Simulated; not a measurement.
## Energy ranking of Zn3S4 structures

These are results of DFT PBE, scalar-relativistic, plane waves, PAW, not measurements. Settings: cutoff 420 eV, Γ-centred meshes spaced at most about 0.3 Å⁻¹, and about 0.25 Å⁻¹ or finer for metals (2π included), Gaussian smearing. No spin polarisation.

Energies over the elements count from the elements' standard structures at the same level, with no fitted energy shifts.

All energies are static (0 K, no zero-point motion). Larger cells and other orderings weren't all tried, so the list isn't exhaustive. Weakly bound directions are ill-defined at this level, which has no dispersion term (Cmm2, Cmmm), and this can change margins and order among such cells. Kohn–Sham gaps at this level usually fall short of measured ones. The reference form of S is held partly by dispersion forces, which this level lacks.

Invented guesses were relaxed alike, and ends that match in structure were merged. ΔE counts from the first row. Coordination counts S atoms around Zn (those within 1.25 times the shortest such distance or 1.15 times the sum of covalent radii, 1.27 where that leaves under three; a slash parts the counts of unlike sites). The ends were matched against large subsets of the Crystallography Open Database and the Materials Project, so a missing match doesn't prove that a structure is unreported.

| # | reached from | type and space group | atoms | Å³/atom | coordination | ΔE (meV/atom) | gap on mesh (eV) | in databases |
| --- | --- | --- | --- | --- | --- | --- | --- | --- |
| 1 | a cell proposed by chemical analogy | I-4m2 (No. 119) | 7 | 21.8 | Zn 4 | 0 | 0.68 | no match |
| 2 | a cell proposed by chemical analogy | Cmm2 (No. 35) | 7 | 25.2 | Zn 2/4 | 144 | 1.41 | no match |
| 3 | Ge3As4 type (P-43m) | P-43m (No. 215) | 7 | 21.4 | Zn 4 | 189 | 0.00 | no match |
| 4 | random cell with space group Cmmm | Cmmm (No. 65) | 7 | 24.1 | Zn 2/4 | 582 | 0.00 | no match |

The lowest: Space group I-4m2 (No. 119), tetragonal, a = 3.938 Å, c = 19.662 Å. Zn on a site of symmetry 2mm is surrounded by 4 S at 2.31–2.39 Å; Zn on a site of symmetry -4m2 is surrounded by 4 S at 2.38 Å; S on its first site is surrounded by 1 S at 2.06 Å and 2 Zn at 2.31 Å; around S on its second site lie 4 Zn at 2.38–2.39 Å. Its energy over the elements is −0.553 eV/atom. A negative formation energy is needed for stability but isn't enough: competing phases decide. An observed structure of this formula, if there is one, may be missing.

```yaml
crystal:
  lattice:
    - [-1.96915, 1.96915, 9.83087]
    - [1.96915, -1.96915, 9.83087]
    - [1.96915, 1.96915, -9.83087]
  atoms:
    - { symbol: Zn, position: [0.36348, 0.36348, 0.00000] }
    - { symbol: Zn, position: [0.63652, 0.63652, 0.00000] }
    - { symbol: Zn, position: [0.00000, 0.00000, 0.00000] }
    - { symbol: S, position: [0.69767, 0.19767, 0.50000] }
    - { symbol: S, position: [0.80233, 0.30233, 0.50000] }
    - { symbol: S, position: [0.06757, 0.56758, 0.50000] }
    - { symbol: S, position: [0.43243, 0.93242, 0.50000] }
```

The second: Space group Cmm2 (No. 35), orthorhombic, a = 7.087 Å, b = 7.865 Å, c = 6.341 Å. Zn on a site of symmetry 2 is surrounded by 4 S at 2.34–2.47 Å; Zn on a site of symmetry mm2 is surrounded by 2 S at 2.12 Å; around S on its first site lie 1 S at 2.14 Å and 2 Zn at 2.47 Å; around S on its second site lie 1 Zn at 2.12 Å and 2 Zn at 2.34 Å. Counting S atoms around Zn, the first has Zn 4 and the second has Zn 2/4. The first and the second both hold S–S pairs. Cells relaxed within their symmetry can be saddle points.

```cif
data_structure
_symmetry_space_group_name_H-M 'P 1'
_symmetry_Int_Tables_number 1
_cell_length_a 5.2937
_cell_length_b 5.2937
_cell_length_c 6.3410
_cell_angle_alpha 90.000
_cell_angle_beta 90.000
_cell_angle_gamma 95.960
_cell_volume 176.74
loop_
_atom_site_label
_atom_site_type_symbol
_atom_site_fract_x
_atom_site_fract_y
_atom_site_fract_z
_atom_site_occupancy
Zn1 Zn 0.50000 0.00000 0.51996 1
Zn2 Zn 0.00000 0.50000 0.51996 1
Zn3 Zn 0.50000 0.50000 0.81781 1
S1 S 0.15081 0.15081 0.31159 1
S2 S 0.84919 0.84919 0.31159 1
S3 S 0.76600 0.23400 0.75955 1
S4 S 0.23400 0.76600 0.75955 1
```

Some structure types and database cells were kept out of the candidates from the start, so a known form may be missing.
